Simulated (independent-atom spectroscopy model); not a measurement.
Calculated for a thin film: kinematic factor at the mean atomic weight, Rutherford cross section in the laboratory frame with L'Ecuyer screening, area = atoms × cross section. Energy loss, isotope splitting and nuclear resonances are left out, resolution is ideal, and atoms about as light as the ion give no peak. Conditions: 3 MeV ⁷Li ions, scattering angle 160°.

Q: Which composition gives this spectrum?

| energy (keV) | relative intensity |
| --- | --- |
| 1951 | 11.5 |
| 2060 | 84.8 |
| 2484 | 100.0 |

In this model the signal per atom, relative to the largest, is 0.231 for the peak at 1951, 0.283 for the peak at 2060, 1.00 for the peak at 2484.

A. Nd₂CuGe₆
B. NdCu₂Ge₂
C. NdCuGe
D. Nd₃Cu₄Ge₄

A: A. Assignments: 1951 Cu, 2060 Ge, 2484 Nd. Intensity over signal per atom gives Cu 11.5/0.231 ≈ 50, Ge 84.8/0.283 ≈ 300, Nd 100.0/1.00 ≈ 100, in the ratio 1 : 6 : 2.
